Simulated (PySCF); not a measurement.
A molecule has these computed properties:

| Property | Value |
|---|---|
| orbital gap (HF/def2-TZVPD, PySCF; gas phase, geometry B3LYP-D3(BJ)/def2-TZVPD) | 10.72 eV |
| mean static polarisability (ωB97X/def2-TZVPD, PySCF; gas phase, geometry B3LYP-D3(BJ)/def2-TZVPD) | 37.5 bohr³ |
| mean static polarisability (PBE0/def2-TZVPD, PySCF; gas phase, geometry B3LYP-D3(BJ)/def2-TZVPD) | 39.1 bohr³ |
| orbital gap (ωB97X/def2-TZVPD, PySCF; gas phase, geometry B3LYP-D3(BJ)/def2-TZVPD) | 10.16 eV |
| highest occupied level (r2SCAN/def2-TZVPD, PySCF; gas phase, geometry B3LYP-D3(BJ)/def2-TZVPD) | -11.27 eV |
| highest occupied level (PBE0/def2-TZVPD, PySCF; gas phase, geometry B3LYP-D3(BJ)/def2-TZVPD) | -12.29 eV |
| mean static polarisability (r2SCAN/def2-TZVPD, PySCF; gas phase, geometry B3LYP-D3(BJ)/def2-TZVPD) | 39.5 bohr³ |
| mean static polarisability (PBE/def2-TZVPD, PySCF; gas phase, geometry B3LYP-D3(BJ)/def2-TZVPD) | 41.5 bohr³ |
| highest occupied level (PBE/def2-TZVPD, PySCF; gas phase, geometry B3LYP-D3(BJ)/def2-TZVPD) | -11.07 eV |

Which substance is it?
A) BaCl+ (SMILES [Cl][Ba+])
B) BaCl2+ (SMILES [Cl][Ba][Cl], charge +1, multiplicity 2)
C) BaO (SMILES [O]=[Ba])
D) BaF2+ (SMILES [F][Ba][F], charge +1, multiplicity 2)

A, BaCl+ (SMILES [Cl][Ba+]). The others differ: BaO (SMILES [O]=[Ba]) has highest occupied level -3.63 eV (r2SCAN/def2-TZVPD, PySCF; gas phase, geometry r2SCAN-D4/def2-TZVPD) and highest occupied level -3.58 eV (PBE/def2-TZVPD, PySCF; gas phase, geometry r2SCAN-D4/def2-TZVPD); BaCl2+ (SMILES [Cl][Ba][Cl], charge +1, multiplicity 2) has mean static polarisability 65.5 bohr³ (ωB97X/def2-TZVPD, PySCF; gas phase, geometry B3LYP-D3(BJ)/def2-TZVP) and mean static polarisability 63.4 bohr³ (PBE/def2-TZVPD, PySCF; gas phase, geometry B3LYP-D3(BJ)/def2-TZVP); BaF2+ (SMILES [F][Ba][F], charge +1, multiplicity 2) has mean static polarisability 29.7 bohr³ (PBE/def2-TZVPD, PySCF; gas phase, geometry B3LYP-D3(BJ)/def2-TZVP) and mean static polarisability 30.6 bohr³ (ωB97X/def2-TZVPD, PySCF; gas phase, geometry B3LYP-D3(BJ)/def2-TZVP).
